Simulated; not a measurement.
Unnamed-code input:

Unnamed-code input:
```yaml
crystal:
  lattice:
    - [0.0, 2.154987643, 2.154987643]
    - [2.154987643, 0.0, 2.154987643]
    - [2.154987643, 2.154987643, 0.0]
  atoms:
    - { symbol: Be, position: [0.75, 0.75, 0.75] }
    - { symbol: Be, position: [0.25, 0.25, 0.25] }
    - { symbol: C, position: [0.0, 0.0, 0.0] }
kpoints:
  mp_grid: { grid: [8, 8, 8] }
hamiltonian:
  xc: hse06
  pseudopotentials: { paw: { folder: ./paw }, kind: paw }
scf:
  n_extra_bands: 6
  occupations: { method: fixed }
output:
  eigenvalues: true
  eigenstates:
    e_range: [-9.0, 9.6]
    kpoints:
      - [0.0, 0.0, 0.0]  # VBM
      - [0.0, 0.5, 0.5]  # CBM
      - [0.0, 0.0, 0.0]  # GAMMA
      - [0.5, 0.0, 0.5]  # X
      - [0.5, 0.5, 0.5]  # L
      - [0.5, 0.25, 0.75]  # W
      - [0.375, 0.375, 0.75]  # K
      - [0.625, 0.25, 0.625]  # U
```

Output (shortened):

```
Pseudopotentials: kind: paw
Pseudopotential: Be, paw, valence charge 2
Pseudopotential: C, paw, valence charge 4
Functional definition: HSE06
davidson cushion auto → on  (no smearing: the cushion is to keep the highest requested band from converging to the state above it …
Crystal: 3 atoms, lattice volume = 20.015 Å³
Basis set: ecut = 420 eV, 387 PW (Γ)
Bands: 10, of which v1, the nominal top of the filled ones, is band 4 counted from 1 (3 counted from 0)
Symmetry: 48 space group operations
Space group: Fm-3m (ITA 225), of the structure as read, at distance tolerance 2.7e-5 Å
k-points: 29 of 512
PAW frozen core: Be, regenerated for the run's functional, and the local potential with it
PAW frozen core: C, regenerated for the run's functional, and the local potential with it
Initial density: superposition of atomic densities (chi_scale 0.1, normalization cell, long waves kept (reshape's long-wave potential 0.00 eV rms))
Initial wavefunctions: pseudopotential atomic-orbital guess
Eigensolver: davidson
Functional: x = pbe(κ = 0.804, μ = 0.2195149727645171), c = pbe(β = 0.06672455060314922), warm-up for x = pbe(κ = 0.804, μ = 0.2195149727645171) + 0.25 (exact …
SCF iter   1: F=—  HF=-437.899686 eV  |F-HF|=—  |Δ(HF+E_count)|=         —  Δρ=9.27e-2  dr2=2.29e0  ethr=1.00e-1  ⟨swp⟩=4.1  Hψ=1160  notcnv=0
preconditioner: auto → none
iter 2 solved again at ethr=1.98e-3 eV; its pass at ethr=2.86e-2 eV (dr2=1.58e-1 eV) is discarded
SCF iter   2: F=—  HF=-437.210926 eV  |F-HF|=—  |Δ(HF+E_count)|=   6.89e-1  Δρ=3.41e-2  dr2=1.59e-1  ethr=1.98e-3  ⟨swp⟩=2.1  Hψ=1423  notcnv=0
SCF iter   3: F=—  HF=-437.169538 eV  |F-HF|=—  |Δ(HF+E_count)|=   4.14e-2  Δρ=1.30e-2  dr2=2.49e-2  ethr=1.98e-3  ⟨swp⟩=2.0  Hψ=696  notcnv=0
SCF iter   4: F=—  HF=-437.167789 eV  |F-HF|=—  |Δ(HF+E_count)|=   1.75e-3  Δρ=1.98e-3  dr2=7.38e-4  ethr=3.12e-4  ⟨swp⟩=2.0  Hψ=696  notcnv=0
SCF iter   5: F=-437.167810 eV  HF=-437.167809 eV  |F-HF|=1.14e-6  |Δ(HF+E_count)|=   1.95e-5  Δρ=1.82e-4  dr2=6.98e-6  ethr=9.22e-6  ⟨swp⟩=2.2  Hψ=702  notcnv=0
SCF 1 stopped early in 5 iterations: F = -437.167810 eV  dr2 = 6.98e-6
Crystal: 3 atoms, lattice volume = 20.015 Å³
Initial density: handed on by an earlier stage of this run
Initial wavefunctions: those handed on with the density
Functional: x = pbe(κ = 0.804, μ = 0.2195149727645171) + 0.25 (exact − pbe) at short range (hse, ω = 0.20786987370883472 Å⁻¹), c = pbe(β = 0.06672455060314922); HSE06 as pw.x's `hse` composes it (authors' and Libxc's form: `xc: wpbeh`)
Exchange kernel: α = 0.2500, screened, ω = 0.2079 Å⁻¹, Wigner–Seitz truncation, v(0) = 1046.6960 eV·Å³, q-mesh 8×8×8, nearest image of the exchange supercell L …
Frozen-core exchange: fock
SCF iter   1: F=—  HF=-437.562428 eV  |F-HF|=—  |Δ(HF+E_count)|=         —  Δρ=5.12e-3  dr2=2.92e-3  ethr=8.73e-7  ⟨swp⟩=6.2  Hψ=1518  notcnv=0
preconditioner: auto → none
SCF iter   2: F=—  HF=-437.561320 eV  |F-HF|=—  |Δ(HF+E_count)|=   1.11e-3  Δρ=1.98e-3  dr2=5.08e-4  ethr=8.73e-7  ⟨swp⟩=3.5  Hψ=1001  notcnv=0
SCF iter   3: F=—  HF=-437.562758 eV  |F-HF|=—  |Δ(HF+E_count)|=   1.44e-3  Δρ=4.76e-4  dr2=2.48e-5  ethr=8.73e-7  ⟨swp⟩=3.1  Hψ=980  notcnv=0
SCF iter   4: F=—  HF=-437.562748 eV  |F-HF|=—  |Δ(HF+E_count)|=   9.60e-6  Δρ=9.09e-5  dr2=7.08e-6  ethr=2.75e-7  ⟨swp⟩=2.0  Hψ=696  notcnv=0
SCF iter   5: F=—  HF=-437.562774 eV  |F-HF|=—  |Δ(HF+E_count)|=   2.60e-5  Δρ=1.60e-4  dr2=6.67e-6  ethr=1.37e-8  ⟨swp⟩=3.1  Hψ=816  notcnv=0
SCF iter   6: F=-437.562772 eV  HF=-437.562772 eV  |F-HF|=1.68e-8  |Δ(HF+E_count)|=   2.24e-6  Δρ=9.66e-6  dr2=5.02e-7  ethr=1.37e-8  ⟨swp⟩=3.0  Hψ=919  notcnv=0
SCF 2 stopped early in 6 iterations: F = -437.562772 eV  dr2 = 5.02e-7
hybrid outer 1: dexx = +1.841e-3 eV, tail = 1.78e-6 eV
Crystal: 3 atoms, lattice volume = 20.015 Å³
Exchange kernel: α = 0.2500, screened, ω = 0.2079 Å⁻¹, Wigner–Seitz truncation, v(0) = 1046.6960 eV·Å³, q-mesh 8×8×8, nearest image of the exchange supercell L …
Frozen-core exchange: fock
SCF iter   1: F=—  HF=-437.562768 eV  |F-HF|=—  |Δ(HF+E_count)|=         —  Δρ=1.30e-5  dr2=8.91e-9  ethr=1.11e-7  ⟨swp⟩=3.0  Hψ=802  notcnv=0
preconditioner: auto → none
SCF iter   2: F=-437.562768 eV  HF=-437.562768 eV  |F-HF|=1.53e-9  |Δ(HF+E_count)|=   8.89e-9  Δρ=5.64e-6  dr2=2.81e-9  ethr=8.86e-11  ⟨swp⟩=3.5  Hψ=933  notcnv=0
SCF 3 converged in 2 iterations: F = -437.562768 eV  dr2 = 2.81e-9
hybrid outer 2: dexx = +1.552e-8 eV, tail = 7.03e-9 eV, Δε = 5.43e-4 eV (about 3.46e-5 eV left of the loop's levels)
NSCF: frozen V_eff on 8 k-points
hybrid SCF converged: 2 outer / 8 inner (+5 warm-up), last move |dexx| = 1.55e-8 eV, tail = 7.03e-9 eV
Stability not checked (fock_operator)
Free energy (F): -437.562768 eV
Frozen-core exchange: fock
Harris-Foulkes:  -437.562768 eV  (|F-HF|=1.53e-9)
Internal energy: -437.562768 eV  (E = F + TS)
E sigma→0 (E₀):  -437.562768 eV
Fermi energy:    9.270625 eV
--- Per-component energies (eV) ---
  E_band       = 16.812586
  E_kinetic    = 134.089860
  E_local      = -79.240652  (includes V_loc(G=0)·N_el)
  E_nonlocal   = 29.705303
  E_hartree    = 27.212064
  E_xc         = -73.437613
  E_vxc        = -82.665542  (∫ρ·V_xc dr)
  E_exx        = -14.848874  (= α·E_x^exact, valence–valence)
  E_paw        = -219.760446  (= ΣΔE_a)
  E_vpaw       = -9.802795  (= ΣTr[D̂ρ^β])
  E_aug_tail   = 0.000015  (compensation charges beyond the density's cutoff)
  E_ewald      = -241.248072
  E_core_change = -0.034352  (= ΣΔE_core)
  E_smearing   =  0.000000  (= −TS)
  E_closure    = 0.000000  (closes the sum)
  Σ components = -437.562768   (vs F -437.562768, Δ=0.00e0)
  [band-id]    e_kinetic+e_local+e_nonlocal+2·e_hartree+e_vxc+2·e_exx+e_vpaw+e_augmentation_tail = 16.812568   (vs E_band 16.812586, Δ=-1.77e-5)
--- Band table (eV; the first three rows and the last of 29) ---
  k-point 0: bands = ["-7.5229", "9.2706", "9.2706", "9.2706", "14.4367", "14.4367", "14.4367", "17.4191", "24.0393", "24.0393"]
  k-point 1: bands = ["-7.2468", "7.2217", "8.7948", "8.7948", "15.1280", "15.1280", "15.6362", "18.0390", "22.5057", "22.5057"]
  k-point 2: bands = ["-6.4379", "3.9187", "7.9922", "7.9922", "15.8888", "15.8888", "16.7197", "19.3719", "22.0094", "22.0094"]
  k-point 28: bands = ["-3.1520", "2.3961", "2.6786", "2.6786", "16.0681", "18.8499", "20.2233", "20.2233", "25.7110", "25.7110"]
  band table: 10 of 10 bands, residual norms ≤ 1.0e-3 eV
```

Cost: roughly 70 core-seconds on shared cores.

The points marked VBM and CBM come from a semilocal run.

The cell was relaxed with PBEsol under the symmetry of its start.

Potentials: the earlier of the program's two PAW sets. The files were generated under PBE; for other functionals the program regenerates the frozen cores, and for LDA and PBEsol the local potential too.

The unnamed code is a plane-wave DFT program.
